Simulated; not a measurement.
SiGe:
```cif
data_Ge6Si6
_chemical_formula_sum 'Si6 Ge6'
_space_group_name_H-M_alt 'R-3m :H'
_space_group_IT_number 166
_space_group_name_Hall '-R 3 2"'
_cell_length_a 3.96253
_cell_length_b 3.96253
_cell_length_c 19.38398
_cell_angle_alpha 90.000
_cell_angle_beta 90.000
_cell_angle_gamma 120.000
loop_
_atom_site_label
_atom_site_type_symbol
_atom_site_symmetry_multiplicity
_atom_site_Wyckoff_symbol
_atom_site_fract_x
_atom_site_fract_y
_atom_site_fract_z
_atom_site_occupancy
Si1 Si 6 c 0.00000 0.00000 0.06091 1
Ge1 Ge 6 c 0.00000 0.00000 0.43573 1
```
(The calculation used a cell of 4 atoms; values per cell refer to that cell.)

Relaxed at zero pressure with PBE (plane waves, PAW).

Q: The volume is lowered by 9 % and shape and atoms relax at that volume. What pressure results, and how do the axes share the change?

A: 8.6 GPa; a -3.1 %, b -3.1 %, c -3.1 %; the energy rises by 49 meV/atom.

Q: The gap sampled on the k-mesh is 0.38 eV before. And after?

A: 0.40 eV.

Q: Give the new structure.

A: 
Space group R-3m, hexagonal axes (No. 166); a = b = 3.8408 Å, c = 18.7751 Å, α = β = 90.00°, γ = 120.00°

| atom | site | symmetry | x | y | z |
|---|---|---|---|---|---|
| Si | 6c | 3m | 0.0000 | 0.0000 | 0.0611 |
| Ge | 6c | 3m | 0.0000 | 0.0000 | 0.4359 |

The phase is kept; no other phase was compared at this pressure.

The start of the workflow was typed in or built on a structure type; neither database checked (COD, Materials Project) lists it. Its standing as an ambient phase is unchecked. Symmetry was held in the PBE relaxation; its stability against distortions is not shown here. Scalar-relativistic: spin–orbit coupling is off unless named, which matters more the heavier the elements.

Potentials: the earlier of the program's two PAW sets.
